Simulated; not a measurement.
Al$_{2}$Se$_{3}$O$_{12}$:
```
CELL_PARAMETERS angstrom
      4.15428     2.39848     7.42896
     -4.15428     2.39848     7.42896
      0.00000    -4.79695     7.42896
ATOMIC_POSITIONS crystal
  Al 0.64861 0.64861 0.64861
  Al 0.35139 0.35139 0.35139
  Al 0.85780 0.85780 0.85780
  Al 0.14220 0.14220 0.14220
  Se 0.53825 0.24865 0.96646
  Se 0.46175 0.75135 0.03354
  Se 0.24865 0.96646 0.53825
  Se 0.75135 0.03354 0.46175
  Se 0.96646 0.53825 0.24865
  Se 0.03354 0.46175 0.75135
  O  0.51058 0.47482 0.81506
  O  0.48942 0.52518 0.18494
  O  0.47482 0.81506 0.51058
  O  0.52518 0.18494 0.48942
  O  0.81506 0.51058 0.47482
  O  0.18494 0.48942 0.52518
  O  0.75441 0.10286 0.87708
  O  0.24559 0.89714 0.12292
  O  0.10286 0.87708 0.75441
  O  0.89714 0.12292 0.24559
  O  0.87708 0.75441 0.10286
  O  0.12292 0.24559 0.89714
  O  0.37088 0.20217 0.98867
  O  0.62912 0.79783 0.01133
  O  0.20217 0.98867 0.37088
  O  0.79783 0.01133 0.62912
  O  0.98867 0.37088 0.20217
  O  0.01133 0.62912 0.79783
  O  0.21023 0.18036 0.51869
  O  0.78977 0.81964 0.48131
  O  0.18036 0.51869 0.21023
  O  0.81964 0.48131 0.78977
  O  0.51869 0.21023 0.18036
  O  0.48131 0.78977 0.81964
```

Relaxed with r²SCAN. Special points in fractions of this cell's reciprocal vectors: Γ (0.000, 0.000, 0.000); T (0.500, 0.500, 0.500); H2 (0.764, 0.236, 0.500); H0 (0.500, -0.236, 0.236); L (0.500, 0.000, 0.000); S0 (0.368, -0.368, 0.000); S2 (0.632, 0.000, 0.368); F (0.500, 0.000, 0.500).

Q: List the band energies nearest the valence-band maximum at these points for plane-wave PAW r²SCAN.

A: In eV from the valence-band maximum; about four levels below and three above (degenerate sets whole), none deeper than 8.9 eV; points with the same levels are listed once.

| k | below | above |
|---|---|---|
| Γ | -0.14 -0.14 -0.01 -0.01 | 4.36 5.77 6.00 6.00 6.01 6.01 |
| T | -0.15 -0.15 -0.09 -0.09 | 5.13 5.14 5.91 5.91 |
| H2 | -0.20 -0.13 -0.10 -0.05 | 5.50 5.54 5.57 |
| L | -0.19 -0.14 -0.08 -0.01 | 5.22 5.32 5.84 |
| S0 | -0.19 -0.13 -0.11 -0.04 | 5.46 5.50 5.55 |
| F | -0.23 -0.23 -0.10 -0.09 -0.07 | 5.42 5.42 5.69 |

Space group R-3. The workflow started from a Materials Project entry (that database holds measured and hypothetical structures alike); the Crystallography Open Database copy checked does not list it. Whether it is the stable phase at ambient conditions was not checked. The r²SCAN relaxation kept the symmetry of its start; whether a distortion lowers the energy is not shown. Spin–orbit coupling is left out wherever it is not named.

Potentials: the later of the program's two PAW sets.
